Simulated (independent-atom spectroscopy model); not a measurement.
Simulated: angle-resolved photoelectron peak ratio of a uniform film on a substrate, with effective attenuation lengths from TPP-2M inelastic mean free paths (nominal band gaps) corrected for elastic scattering by the single-scattering albedo, Dirac-Hartree-Slater cross sections, magic-angle geometry in the dipole approximation. Angles are from the surface normal. Film Ta (14.84 g/cm³) on Si (2.33 g/cm³), photon energy 1486.7 eV, peaks Ta 4d5/2 (film) and Si 2s (substrate).

Attenuation lengths: 1.58 nm for the film peak in the film, 1.66 nm for the substrate peak in the film and 2.75 nm in the substrate.

Task: The model is R = R∞·[1 − exp(−d/(L_f cos θ))]/exp(−d/(L_s cos θ)), with L_f and L_s the lengths of the film and substrate peaks in the film, and R∞ = 5.486 the ratio of the two bulk signals. How thick is the film?

| emission angle (°) | film/substrate ratio |
| --- | --- |
| 0 | 49.5 |
| 10 | 51.5 |
| 20 | 58.2 |
| 30 | 72.8 |
| 40 | 105 |
| 45 | 136 |
| 50 | 190 |
| 55 | 295 |

Result: d = 3.8 nm. At normal emission 1 − exp(−d/L_f) = 0.910 and exp(−d/L_s) = 0.101, which gives R ≈ 49.5.
